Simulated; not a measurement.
**CrAuS2: settings compared**

The command:

```bash
dft run input.yaml --threads 1 --pin off --max-ram 2560MiB --backend cpu --events-out ev --progress --plain --runs-dir out
```

The input file (plane waves):

```yaml
crystal:
  lattice:
    - [3.924731, 3.916423, 0.0]
    - [3.924731, -3.916423, 0.0]
    - [3.778473, 0.0, -4.763834]
  atoms:
    - { symbol: S, position: [0.998, 0.68, 0.773] }
    - { symbol: S, position: [0.68, 0.998, 0.273] }
    - { symbol: Cr, position: [0.6173, 0.3747, 0.989], spin: 2.3 }
    - { symbol: Cr, position: [0.3747, 0.6173, 0.489], spin: 2.3 }
    - { symbol: S, position: [0.511, 0.275, 0.713] }
    - { symbol: S, position: [0.275, 0.511, 0.213] }
    - { symbol: Au, position: [0.0947, 0.9053, 0.0] }
    - { symbol: Au, position: [0.9053, 0.0947, 0.5] }
kpoints:
  mp_grid: { grid: [4, 4, 4], shift: [0, 0, 0] }
magnetization:
  spin_polarized: true
scf:
  occupations: { method: gaussian, width: 0.061 }
hamiltonian:
  pseudopotentials: { kind: paw }
  xc: pbe
basis:
  ecutwfc: 420
output:
  forces: true
  stress: true
  eigenvalues: true
```

Origin of the cell: a known structure type with other elements, at an estimated volume, so it need not be a known compound.

Output of this run (shortened):

```
SCF iter   1: F=—  HF=-36673.052081 eV  Δρ=8.23e-2  dr2=7.39e1  dr2_m=1.00e0  M=2.346 μB ∫|m|=2.810 μB  defer=2
SCF iter   2: F=—  HF=-36665.648708 eV  Δρ=3.07e-2  dr2=1.14e1  dr2_m=1.71e-1  M=3.051 μB ∫|m|=3.330 μB  defer=220
SCF iter   3: F=—  HF=-36663.756061 eV  Δρ=2.83e-2  dr2=2.26e0  dr2_m=8.73e-1  M=4.938 μB ∫|m|=5.156 μB  defer=220
SCF iter   4: F=—  HF=-36663.448479 eV  Δρ=2.43e-2  dr2=7.45e-1  dr2_m=6.64e-1  M=5.470 μB ∫|m|=5.731 μB  defer=206
SCF iter   5: F=—  HF=-36663.299407 eV  Δρ=8.79e-3  dr2=9.32e-2  dr2_m=6.88e-2  M=5.843 μB ∫|m|=6.206 μB  defer=204
[… 4 lines left out …]
SCF iter  10: F=—  HF=-36663.296146 eV  Δρ=8.02e-5  dr2=7.75e-5  dr2_m=1.64e-7  M=5.904 μB ∫|m|=6.350 μB  defer=199
SCF iter  11: F=—  HF=-36663.296152 eV  Δρ=7.36e-5  dr2=1.96e-5  dr2_m=3.76e-7  M=5.904 μB ∫|m|=6.349 μB  defer=199
SCF iter  12: F=—  HF=-36663.296158 eV  Δρ=3.90e-5  dr2=5.75e-6  dr2_m=1.34e-7  M=5.904 μB ∫|m|=6.349 μB  defer=199
SCF iter  13: F=—  HF=-36663.296158 eV  Δρ=3.36e-6  dr2=7.84e-8  dr2_m=4.55e-10  M=5.904 μB ∫|m|=6.349 μB  defer=199
SCF iter  14: F=-36663.296158 eV  HF=-36663.296158 eV  Δρ=2.17e-6  dr2=2.67e-8  dr2_m=2.78e-10  M=5.904 μB ∫|m|=6.349 μB
SCF 1 converged in 14 iterations: F = -36663.296158 eV  dr2 = 2.67e-8
SCF converged after 14 iterations
Magnetization: 5.9036 μB (47.9518 up, 42.0482 down)
Absolute magnetization: 6.3525 μB (∫|ρ↑−ρ↓|, with the PAW one-centre terms)
Spin contamination: 0.2135 ħ² per cell (⟨S²⟩ above its minimum at these occupations)
Per-site moments (μB) at R_I (Å): [(-0.036768, 0.891057), (-0.036768, 0.891057), (2.356027, 0.889845), (2.356027, 0.889845), (-0.034269, 0.889845), (-0.034269, 0.889845), (0.019875, 0.984333), (0.019875, 0.984333)]
Free energy (F): -36663.296158 eV
Harris-Foulkes:  -36663.296158 eV  (|F-HF|=2.08e-8)
Internal energy: -36663.291386 eV  (E = F + TS)
E sigma→0 (E₀):  -36663.293772 eV
Entropy (-TS):   -0.004772 eV (-0.596 meV/atom)
Fermi energy:    11.562714 eV
--- Per-component energies (eV) ---
  E_band       = -1191.186389
  E_kinetic    = 2335.305978
  E_local      = -9276.374271  (includes V_loc(G=0)·N_el)
  E_nonlocal   = 428.970173
  E_hartree    = 3905.507009
  E_xc         = -1125.071672
  E_vxc        = -1258.280086  (∫ρ·V_xc dr)
  E_paw        = -24212.082265  (= ΣΔE_a)
  E_vpaw       = -1231.833777  (= ΣTr[D̂ρ^β])
  E_aug_tail   = 0.003603  (compensation charges beyond the density's cutoff)
  E_ewald      = -8719.549941
  E_smearing   = -0.004772  (= −TS)
  Σ components = -36663.296158   (vs F -36663.296158, Δ=0.00e0)
[… 4 lines left out …]
  atom   4  Cr    -0.926847    -0.237750     0.422461
  atom   5  S      0.364747     0.522956    -0.583509
  atom   6  S      0.364747    -0.522956    -0.583509
  atom   7  Au     0.355973    -0.244896    -0.039973
  atom   8  Au     0.355973     0.244896    -0.039973
  max |Σ_I F_I| component: 3.99e-5 eV/Å
--- Stress (GPa, compression-positive) ---
       11.474189      -0.000000       0.776511
       -0.000000      13.062750      -0.000000
        0.776511      -0.000000      10.886380
  P = ⅓ Tr σ = 11.8078 GPa (118.078 kbar)
```

The same input was run again with these changes:

1. `scf.mixing.algorithm` default → msr1; `scf.mixing.beta` default → 0.9; `scf.lower_state_search` default → standard
2. `basis.ecutrho_ratio` default → 6
3. `hamiltonian.hubbard` default → { sites: [{ species: Cr, l: d, u_eff: 2.0 }], double_counting: fll }; `scf.initial_density.chi_scale` default → 0.3
4. `scf.convergence.dr2_threshold` default → 1.0e-09

```
 run        end  SCF iterations  P (GPa)  max force component (eV/Å)  gap on mesh (eV)  moment (μB)  ΔE(σ→0) (meV/atom)
base  converged              14    11.81                       0.927              none         5.90                   0
   1  converged              14    11.81                       0.927              none         5.90                0.00
   2  converged              14    11.81                       0.927              none         5.90                0.02
   3  converged              17    14.42                       1.005              none         6.00                   –
   4  converged              16    11.81                       0.927              none         5.90                0.00
```

Energies are compared only where functional, datasets, charge and starting cell are the same.

Caveats of the base run: no spin-orbit coupling, though heavy elements are present; one start, so the magnetic state may not be the lowest; the k mesh is coarse if the cell is a metal.

Time of the base run: 30 s on 1 thread of Intel(R) Xeon(R) 6975P-C (Granite Rapids) (shared host), peak memory 0.65 GiB, from the program's own first density.
